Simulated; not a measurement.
Given:

CoAs$_{3}$:
Space group Im-3 (No. 204); a = b = c = 8.264 Å, α = β = γ = 90.00°

```tsv
atom	site	symmetry	x	y	z
Co	8c	.-3.	0.2500	0.2500	0.2500
As	24g	m..	0.0000	0.1517	0.3413
```
(The calculation used a cell of 16 atoms; values per cell refer to that cell.)

This is the PBE-relaxed structure.

**Question.** All from the unnamed program at the PBE level (PAW), unless another level is named. Predict the electronic character.

**Answer.** no gap, with almost no states at the Fermi level (zero-gap or semimetallic).

**Question.** Next, the formation energy from the elements (no fitted shifts)?

**Answer.** -0.30 eV/atom.

The first step of the workflow began from a Materials Project structure, measured or hypothetical; the Crystallography Open Database files this formula in space group No. 204, but the cells were not matched. Its standing as an ambient phase is unchecked. Symmetry was held in the PBE relaxation; whether a distortion lowers the energy is not shown. No spin polarisation was allowed. The references are the lowest solids computed at this level, not always the standard phases. Spin–orbit coupling is left out wherever it is not named.

Potentials: the later of the program's two PAW sets.
